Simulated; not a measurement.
# How the vibrations of NbCd3 change with volume

Level of theory: DFT PBEsol, scalar-relativistic, plane waves, PAW. Cutoff 420 eV, 10×10×10 k-points (Γ-centred), Fermi-Dirac smearing of 0.15 eV. No spin polarisation. Phonons by linear response, acoustic sum rule imposed.

Relaxed structure:
```
CELL_PARAMETERS angstrom
4.23370 0.00000 0.00000
0.00000 4.23370 0.00000
0.00000 0.00000 4.23370
ATOMIC_POSITIONS crystal
Nb 0.00000 0.00000 0.00000
Cd 0.00000 0.50000 0.50000
Cd 0.50000 0.00000 0.50000
Cd 0.50000 0.50000 0.00000
```

In a metal, frequencies depend on the k mesh and the smearing, soft modes most.


**Question.** Give the optical frequencies at Γ (cm⁻¹) at the three volumes and the mode Grüneisen parameters.

**Answer.**
```json
{"0.98 V": "113", "V": "108", "1.02 V": "103", "γ": "2.20", "degeneracy": "3"}
{"0.98 V": "132", "V": "128", "1.02 V": "124", "γ": "1.59", "degeneracy": "3"}
{"0.98 V": "198", "V": "190", "1.02 V": "182", "γ": "2.15", "degeneracy": "3"}
```

**Question.** What pressures hold the two strained cells, and what bulk modulus follows?

**Answer.** 2.34 GPa at 0.98 V and -2.07 GPa at 1.02 V, so B = −dP/d ln V ≈ 110 GPa.

Cost: 6 runs of about 4.5 core-minutes in all, on AMD EPYC 9R45 (Zen 5) (shared hosts).